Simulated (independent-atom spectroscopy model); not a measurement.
Model calculation of the angle-resolved photoelectron peak ratio of a uniform film on a substrate, with effective attenuation lengths from TPP-2M inelastic mean free paths (nominal band gaps) corrected for elastic scattering by the single-scattering albedo, Dirac-Hartree-Slater cross sections, magic-angle geometry in the dipole approximation. Angles are from the surface normal. Film ZrN (7 g/cm³) on GaN (6.15 g/cm³), photon energy 1253.6 eV, peaks Zr 3p3/2 (film) and Ga 3p3/2 (substrate).

Attenuation lengths: 1.37 nm for the film peak in the film, 1.65 nm for the substrate peak in the film and 1.76 nm in the substrate.

Task: The model is R = R∞·[1 − exp(−d/(L_f cos θ))]/exp(−d/(L_s cos θ)), with L_f and L_s the lengths of the film and substrate peaks in the film, and R∞ = 1.618 the ratio of the two bulk signals. How thick is the film?

```csv
emission angle (°),film/substrate ratio
0,0.687
10,0.699
20,0.737
30,0.810
40,0.934
45,1.03
50,1.15
55,1.33
```

Result: d = 0.51 nm. At normal emission 1 − exp(−d/L_f) = 0.311 and exp(−d/L_s) = 0.734, which gives R ≈ 0.687.
